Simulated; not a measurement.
## From formation energies to a reaction energy: SnTe3

These are results of an electronic-structure code, DFT PBE, scalar-relativistic, plane waves, PAW, not measurements. Settings: cutoff 420 eV, Γ-centred meshes spaced at most about 0.3 Å⁻¹, and about 0.25 Å⁻¹ or finer for metals (2π included), Gaussian smearing. No spin polarisation.

Formation energies are uncorrected and refer to the elements' standard structures at the same level. The references include grey tin.

These are static total energies at zero pressure. No dispersion correction is applied, so the spacing and binding between layers, chains or molecules are poorly described (SnTe3 P6/mmm). These runs have no spin–orbit coupling, which can matter for Te. The reference form of Te is held partly by dispersion forces, which this level lacks.

A trial structure of SnTe3 (reached from: random cell; relaxed: space group P6/mmm (No. 191), a = 6.388 Å, c = 5.465 Å) has a formation energy of 0.325 eV/atom. At its composition the lowest mixture among the elements and 3 reference phases computed alike (others may be missing) consists of these:

```csv
phase,source,ΔE_f (eV/atom)
Te (solid),element,0.000
SnTe (Fm-3m),Materials Project,-0.288
```

Question: Write the balanced decomposition and find its energy per atom, per formula unit and per mole of formula units.

Answer: Balancing Sn and Te gives SnTe3 → 2 Te + SnTe. The left side holds 4 atoms, and the products take 2/4 (Te) and 2/4 (SnTe) of them. The mixture therefore lies at 2/4 × (0.000) + 2/4 × (-0.288) = -0.144 eV/atom. The reaction energy is -0.144 − (0.325) = -0.469 eV/atom. Times 4 atoms that is -1.876 eV per SnTe3, and times 96.485 it is -181 kJ per mole of SnTe3. Decomposition is downhill, so the trial structure is unstable against this mixture.
